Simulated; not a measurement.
An input:

Input:
```yaml
crystal:
  lattice:
    - [2.254743619, -3.7954937211, 0.0]
    - [2.254743619, 3.7954937211, 0.0]
    - [0.0, 0.0, 4.4598605306]
  atoms:
    - { symbol: Ga, position: [0.6556299661, 0.3443700339, 0.4155831219] }
    - { symbol: Ga, position: [0.3443700339, 0.6556299661, 0.5844168781] }
    - { symbol: Ga, position: [0.8443700339, 0.1556299661, 0.9155831219] }
    - { symbol: Ga, position: [0.1556299661, 0.8443700339, 0.0844168781] }
kpoints:
  mp_grid: { grid: [11, 11, 9] }
basis: { xc_grid: 2 }
hamiltonian:
  xc: pbesol
  pseudopotentials: { kind: paw }
scf:
  occupations: { method: gaussian, width: 0.1 }
relax:
  f_tol: 0.01
  max_steps: 60
  cell: { stress_tol: 0.015 }
output: { eigenvalues: true }
```

Task: How many symmetry operations and irreducible k-points will the run report?

Result: 8 operations, 180 of 1089 k-points.

Task: With a cutoff of 420 eV, how many plane waves at Γ?

Result: 1517.

It took roughly 110 core-seconds on shared server cores.

Space group Cmce (α-Ga). Symmetry was held in the PBEsol relaxation.

Potentials: the later of the program's two PAW sets.

The program is a plane-wave DFT code.
